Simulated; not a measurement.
LiF: cubic, a = 4.3118 Å, b = 4.3118 Å, c = 4.3118 Å, α = 90.00°, β = 90.00°, γ = 90.00°.

### Question
Compute d for (1 1 -2) and (-1 -2 3) and their interplanar angle.

### Answer
d(1 1 -2) = 1.760 Å, d(-1 -2 3) = 1.152 Å, angle between normals 169.1°; both lie in the zone [-1 -1 -1].

### Question
Give the spacings of the planes (133) and (1 -1 1) and the angle between them.

### Answer
d(133) = 0.989 Å, d(1 -1 1) = 2.489 Å, angle between normals 82.4°; both lie in the zone [3 1 -2].

### Question
Compute d for (1 2 -1) and (1 1 -2) and their interplanar angle.

### Answer
d(1 2 -1) = 1.760 Å, d(1 1 -2) = 1.760 Å, angle between normals 33.6°; both lie in the zone [-3 1 -1].

The structure was relaxed: PBEsol, not spin-polarised, no dispersion term. These elements were put into this structure type; it need not be a real phase. Worked out with spglib and pymatgen to 0.01 Å.
